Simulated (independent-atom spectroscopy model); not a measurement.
Data sheet for GdAgGe from an independent-atom model

Density 8.936 g/cm³ (from a cell in the Crystallography Open Database); formula mass 338 g/mol; mass fractions Gd 46.6 %, Ag 31.9 %, Ge 21.5 %.

**X-ray optical constants.** With n = 1 − δ + iβ, δ and β are computed by summing Henke factors over the formula unit; they are rough near edges. The attenuation length counts photoabsorption alone, and no critical angle is given where β exceeds 0.3 δ.

| hν (eV) | δ | β | attenuation length (μm) | critical angle (°) |
| --- | --- | --- | --- | --- |
| 91.84 | 4.574e-02 | 4.208e-02 | 0.0255 | – |
| 183.3 | 1.626e-02 | 1.192e-02 | 0.0452 | – |
| 277 | 8.049e-03 | 4.656e-03 | 0.0765 | – |
| 562 | 2.545e-03 | 1.643e-03 | 0.107 | – |
| 929.7 | 1.132e-03 | 4.156e-04 | 0.255 | – |
| 4510.8 | 7.317e-05 | 1.185e-05 | 1.85 | 0.693 |
| 4680 | 6.815e-05 | 1.040e-05 | 2.03 | 0.669 |
| 6403.8 | 3.610e-05 | 3.376e-06 | 4.56 | 0.487 |
| 9251.7 | 1.771e-05 | 2.076e-06 | 5.14 | 0.341 |
| 18800 | 4.422e-06 | 1.976e-07 | 26.6 | 0.170 |
| 20300 | 3.786e-06 | 1.482e-07 | 32.8 | 0.158 |

The total electron density is 2.28 per Å³.

**Photoelectron survey.** Simulated survey. Each area is atoms × Dirac-Hartree-Slater cross section × dipole angular factor (unpolarised light) × TPP-2M mean free path, with flat transmission and tabulated elemental binding energies, so there are no chemical shifts. The TPP-2M gap parameter is set to 0, which shortens the paths if the solid is an insulator. Listed are full shells bound by more than 14 eV, with kinetic energy above 150 eV and area above 1 % of the strongest (a doublet is listed only if both partners pass the cuts on binding and kinetic energy, and then whole if its stronger partner passes 1 %); Auger lines and the 2s levels of N, O and F are left out, and shallow levels are bands in real solids.

Conditions: photon energy 1486.7 eV, 54.7° between source and analyser.

| binding energy (eV) | assignment | relative intensity |
| --- | --- | --- |
| 20.0 | Gd 5p | 5.6 |
| 29.2 | Ge 3d5/2 | 5.5 |
| 29.8 | Ge 3d3/2 | 3.8 |
| 36.0 | Gd 5s | 1.9 |
| 58.3 | Ag 4p3/2 | 8.9 |
| 63.7 | Ag 4p1/2 | 4.6 |
| 97.0 | Ag 4s | 4.1 |
| 120.8 | Ge 3p3/2 | 15.1 |
| 124.9 | Ge 3p1/2 | 7.8 |
| 142.6 | Gd 4d | 64.4 |
| 180.1 | Ge 3s | 7.5 |
| 271.0 | Gd 4p3/2 | 22.4 |
| 286.0 | Gd 4p1/2 | 10.0 |
| 368.3 | Ag 3d5/2 | 57.2 |
| 374.0 | Ag 3d3/2 | 39.3 |
| 378.6 | Gd 4s | 8.2 |
| 573.0 | Ag 3p3/2 | 38.2 |
| 603.8 | Ag 3p1/2 | 18.6 |
| 719.0 | Ag 3s | 12.4 |
| 1189.6 | Gd 3d5/2 | 100.0 |
| 1217.0 | Ge 2p3/2 | 49.6 |
| 1221.9 | Gd 3d3/2 | 64.8 |
| 1248.1 | Ge 2p1/2 | 23.9 |

**X-ray fluorescence.** Calculated with the Sherman equation for a thick sample under monochromatic light: primary fluorescence only, ideal detector. Only a fixed set of main lines is modelled (Kα, Kβ; from Sc Lℓ, Lη, Lα, Lβ1-4,6,15, Lγ1-3; from Gd Mα and Mβ, which are rough), and Siegbahn partners within 80 eV are merged at their weighted mean. Lines under 1 keV or 0.3 % are left out.

Conditions: 30 keV photons, incidence 60°, take-off 40° from the surface.

| energy (keV) | assignment | relative intensity | depth (μm) |
| --- | --- | --- | --- |
| 2.984 | Ag Lα1,2 | 0.33 | 0.72 |
| 6.054 | Gd Lα1,2 | 1.1 | 2.4 |
| 6.713 | Gd Lβ1 | 0.90 | 3.1 |
| 6.832 | Gd Lβ3 | 0.42 | 3.3 |
| 9.876 | Ge Kα1,2 | 6.1 | 3.7 |
| 10.980 | Ge Kβ1,3 | 1.1 | 4.8 |
| 21.990 | Ag Kα2 | 52.3 | 17 |
| 22.163 | Ag Kα1 | 100.0 | 17 |
| 24.932 | Ag Kβ1,3 | 32.8 | 20 |
| 25.456 | Ag Kβ2 | 5.8 | 21 |

The depth is the 1/e sampling depth of each line in this geometry.

**Photon attenuation.** Mixture-rule values, computed from tabulated elemental coefficients (Elam et al. 2002): photoabsorption, coherent and incoherent scattering.

```csv
hν (keV),μ/ρ (cm²/g),half-value layer (mm),photo (%),coherent (%),incoherent (%)
5,459.2,0.00169,98.9,1.1,0.0
8.048,269.3,0.00288,98.7,1.3,0.0
8.89,231.4,0.00335,98.6,1.4,0.0
13.4,102.0,0.00761,97.9,2.0,0.1
15,75.91,0.0102,97.5,2.4,0.1
40,10.05,0.0772,94.1,4.8,1.1
80,3.646,0.213,92.6,4.3,3.1
300,0.1864,4.16,45.3,7.7,47.0
511,0.09847,7.88,21.5,5.2,73.3
```
